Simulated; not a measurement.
A plane-wave DFT run (scalar-relativistic PAW potentials unless the input names others): input and command.

```yaml
crystal:
  lattice:
    - [3.6268051362, 0.0, 0.0]
    - [-1.8134025681, 3.1409053826, 0.0]
    - [0.0, 0.0, 7.335130292]
  atoms:
    - { symbol: Ba, position: [0.0, 0.0, 0.0] }
    - { symbol: B, position: [0.3333333333, 0.6666666667, 0.6644270226] }
    - { symbol: B, position: [0.6666666667, 0.3333333333, 0.3355729774] }
    - { symbol: Rh, position: [0.3333333333, 0.6666666667, 0.3694794746] }
    - { symbol: Rh, position: [0.6666666667, 0.3333333333, 0.6305205254] }
basis:
  ecutwfc: 420
kpoints:
  mp_grid: { grid: [12, 11, 7] }
hamiltonian:
  xc: pbe
scf:
  occupations: { method: gaussian, width: 0.1 }
  max_iter: 100
output:
  forces: true
  eigenvalues: true
  stress: true
```

```bash
dft run input.yaml --threads 1 --pin off --max-ram 2560MiB --backend cpu --events-out ev --progress --plain --runs-dir out
```

Abridged log:
```
Warning: crystal.symmetry: narrowed to the stabiliser of the k-point mesh — unitary ops 12 → 2; excluded 10 operations that carry a point of the 12×11×7 mesh (shift [0, 0, 0]) off the mesh (the run samples exactly the mesh kpoints.mp_grid names, as under crystal.symmetry.detect: false, and its converged state has the mesh's symmetry, not the crystal's; ε∞, the Born charges and the force constants of a linear response (`dielectric:` by the response, `phonons.method: dfpt`) are averaged over those of the crystal's operations that the state keeps within a tolerance, where `mesh_tensors`, `unavera ...
Basis set: ecut = 420 eV, 1585 PW (Γ), exchange–correlation on 50×50×100 points (8 copies of the dense FFT grid, shifted against one another)
Bands: 30, of which v1, the nominal top of the filled ones, is band 25 counted from 1 (24 counted from 0)
Symmetry: 2 space group operations
k-points: 463 of 924
SCF iter   1: F=—  HF=-19067.998595 eV  |F-HF|=—  |Δ(HF+E_count)|=         —  Δρ=1.26e-2  dr2=6.32e-1  ethr=1.77e-3  ⟨swp⟩=6.9  Hψ=62777  notcnv=0
SCF iter   2: F=—  HF=-19067.955896 eV  |F-HF|=—  |Δ(HF+E_count)|=   4.27e-2  Δρ=5.24e-3  dr2=1.72e-1  ethr=1.26e-3  ⟨swp⟩=1.4  Hψ=18199  notcnv=0  defer=128
SCF iter   3: F=—  HF=-19067.936824 eV  |F-HF|=—  |Δ(HF+E_count)|=   1.91e-2  Δρ=1.36e-3  dr2=1.26e-2  ethr=3.45e-4  ⟨swp⟩=2.0  Hψ=21824  notcnv=0  defer=154
SCF iter   4: F=—  HF=-19067.934994 eV  |F-HF|=—  |Δ(HF+E_count)|=   1.83e-3  Δρ=4.94e-4  dr2=3.13e-4  ethr=2.51e-5  ⟨swp⟩=2.0  Hψ=20026  notcnv=0  defer=154
SCF iter   5: F=—  HF=-19067.934951 eV  |F-HF|=—  |Δ(HF+E_count)|=   4.31e-5  Δρ=1.64e-4  dr2=4.28e-5  ethr=6.25e-7  ⟨swp⟩=2.2  Hψ=23415  notcnv=0  defer=154
SCF iter   6: F=—  HF=-19067.934965 eV  |F-HF|=—  |Δ(HF+E_count)|=   1.34e-5  Δρ=7.44e-5  dr2=5.37e-6  ethr=8.55e-8  ⟨swp⟩=2.0  Hψ=20591  notcnv=0  defer=199
SCF iter   7: F=—  HF=-19067.934965 eV  |F-HF|=—  |Δ(HF+E_count)|=   1.65e-7  Δρ=1.81e-5  dr2=2.19e-7  ethr=1.07e-8  ⟨swp⟩=2.3  Hψ=24019  notcnv=0  defer=199
SCF iter   8: F=-19067.934965 eV  HF=-19067.934965 eV  |F-HF|=3.00e-9  |Δ(HF+E_count)|=   9.07e-8  Δρ=7.10e-6  dr2=2.29e-8  ethr=2.00e-10  ⟨swp⟩=8.3  Hψ=64801  notcnv=0
SCF 1 converged in 8 iterations: F = -19067.934965 eV  dr2 = 2.29e-8
SCF converged after 8 iterations
Free energy (F): -19067.934965 eV
Harris-Foulkes:  -19067.934965 eV  (|F-HF|=3.00e-9)
Internal energy: -19067.917630 eV  (E = F + TS)
E sigma→0 (E₀):  -19067.926297 eV
Entropy (-TS):   -0.017335 eV (-3.467 meV/atom)
Fermi energy:    13.404397 eV
--- Forces (eV/Å), atoms counted from 1 ---
  atom   1  Ba     0.00000000     0.00000000     0.00000000
  atom   2  B      0.00402504    -0.00391343     0.00488419
  atom   3  B     -0.00402504     0.00391343    -0.00488419
  atom   4  Rh     0.00782642    -0.01205284    -0.00985400
  atom   5  Rh    -0.00782642     0.01205284     0.00985400
--- Stress (GPa, compression-positive) ---
       -0.008058      -0.002815      -0.007472
       -0.002815       0.008076       0.040583
       -0.007472       0.040583       0.096467
  P = ⅓ Tr σ = 0.0322 GPa (0.322 kbar)
```

One setting here is unusual or wrong in general: a mesh that breaks the symmetry (kpoints.mp_grid.grid: [12, 12, 6] → [12, 11, 7]). For this cell it did little harm to the result: the run converged in 8 SCF iterations with an energy at zero smearing 0.88 meV/atom above the reference's, pressure 0.03 GPa, largest force 0.017 eV/Å, no gap on the mesh. The program drops the symmetry operations that the mesh breaks, which leaves more k-points to solve, 463 here. The stress tensor, though, breaks the crystal's symmetry by up to 0.04 GPa, which comes from the mesh. A reference run on usual settings, whose relaxation ended at this geometry, converged, and the end of its own relaxation has pressure 0.00 GPa, largest force 0.006 eV/Å, no gap on the mesh.

It took 51 s on 1 thread of Arm Neoverse V2, with other jobs on the host, peak memory 0.96 GiB.